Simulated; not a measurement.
**Defects and dopants in LuSi2Ni**

Calculated with a plane-wave PAW code (scalar-relativistic, PAW set soft_2), not measured. The host crystal, relaxed (Kohn–Sham gap 0.00 eV):

```xyz
8
Lattice="1.9485 -8.2965 0.0000 1.9485 8.2965 0.0000 0.0000 0.0000 3.8928" Properties=species:S:1:pos:R:3 pbc="T T T"
Lu    1.9485   -6.5669    2.9196
Lu    1.9485    6.5669    0.9732
Ni    1.9485   -2.9010    2.9196
Ni    1.9485    2.9010    0.9732
Si    1.9485   -0.6650    2.9196
Si    1.9485    0.6650    0.9732
Si    1.9485    4.1474    2.9196
Si    1.9485   -4.1474    0.9732
```

Atoms are relaxed in small periodic supercells at the host's cell. Formation energies are those of the neutral defect, with atoms from and to the elements' standard states and no corrections; they are left out where an element with a U changes, an open 4f shell is known to end too high at times, atoms moved far or the cell holds a carrier in a band. Distances are those to the atoms of the nearest element, out to 1.25 times the shortest (mean and range); atoms of other elements can lie among them. They are left out where the atom moved off its site or the cell is too small to hold the shell. Moments under 0.05 μB aren't shown.

| defect | method | host atoms | formation energy (eV) | nearest element, host → defect (Å) |
| --- | --- | --- | --- | --- |
| Si vacancy | PBE | 16 | 1.88 | 1 Ni: 2.24 → 2.30 |
| Ni vacancy | PBE | 16 | 1.91 | 5 Si: 2.30 (2.24 to 2.31) → 2.20 (2.12 to 2.24) |
| Lu vacancy | PBE | 16 | ? | – |

Problem. What does the calculation give for the withheld row?

Solution. formation energy (eV): 3.82.

Among the PBE rows the formation energy rises in the order Si vacancy (1.88), Ni vacancy (1.91), Lu vacancy (3.82).

Caveats: a metal with Cr, Mn, Fe, Co or Ni was run without spin, and may be magnetic; one start alone; small cells.

Wall time of the runs, where recorded: PBE single point (3 runs, 16 atoms), 5.5 to 8.9 s each; PBE relaxation (3 runs, 15 atoms), 60 s to 2.2 min each; PBE cell relaxation (3 runs, 8 atoms), 84 to 96 s each. They ran on 8 threads of Arm Neoverse V1 or Intel Xeon Platinum 8259CL (Skylake/Cascade Lake). Launch command: `dft run input.yaml --threads 8 --pin off --max-ram 14336MiB --backend cpu --events-out ev --progress --plain --runs-dir out`. Each time covers all that its run computed. The machines were shared, so the times are rough. The program was a development build.
